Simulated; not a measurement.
Level of theory: DFT PBE, scalar-relativistic, plane waves, PAW. No spin polarisation.

A search for InBi₃O relaxed 22 candidates briefly (structure types from databases with the species swapped, cells proposed by chemical analogy and random cells on Wyckoff sites, of up to 10 atoms) and refined the best few, then tested the leader with random kicks and phonons.

Energies over the elements count from the elements' standard structures at the same level (O₂ as a molecule), with no fitted energy shifts.

Problem. Which structure came out lowest?

Solution. Space group P2_1/m (No. 11), monoclinic, a = 4.144 Å, b = 4.197 Å, c = 16.950 Å, β = 90.4°. Around In lie 4 O at 2.26–2.28 Å, 1 Bi at 2.98 Å and 4 In at 3.45 Å; Bi on its first site has 6 Bi at 3.20–3.39 Å; Bi on its second site has 6 Bi at 3.25–3.39 Å; around Bi on its third site lie 1 In at 2.98 Å and 4 Bi at 3.20–3.21 Å; around O lie 4 In at 2.26–2.28 Å and 4 O at 2.95 Å. It came from a cell proposed by chemical analogy (P4/nmm), after a further fall when its atoms were moved at random. Its energy over the elements is −0.41 eV/atom, and it has no gap on the mesh. A soft mode of 17i cm⁻¹ leaves its stability open. With its atoms moved at random it came back.

```
In Bi O
1.0
     4.14405    0.00000    0.00000
     0.00000    4.19735    0.00000
    -0.12026    0.00000   16.94968
In Bi O
2 6 2
Direct
  0.25161 0.75000 0.05301
  0.74839 0.25000 0.94699
  0.75478 0.25000 0.30250
  0.74944 0.75000 0.45982
  0.25372 0.75000 0.22855
  0.24522 0.75000 0.69750
  0.25056 0.25000 0.54018
  0.74628 0.25000 0.77145
  0.25009 0.25000 0.00091
  0.74991 0.75000 0.99909
```

It is the lowest that this search found, not a proven ground state; larger cells weren't tried, and a mixture of other phases may lie lower. These runs have no spin–orbit coupling, which can matter for Bi. The runs of the search kept here took about 230 CPU minutes on Intel(R) Xeon(R) 6975P-C (Granite Rapids), a shared host. Some types were kept out of the candidates beforehand, so the set may lack a known form.
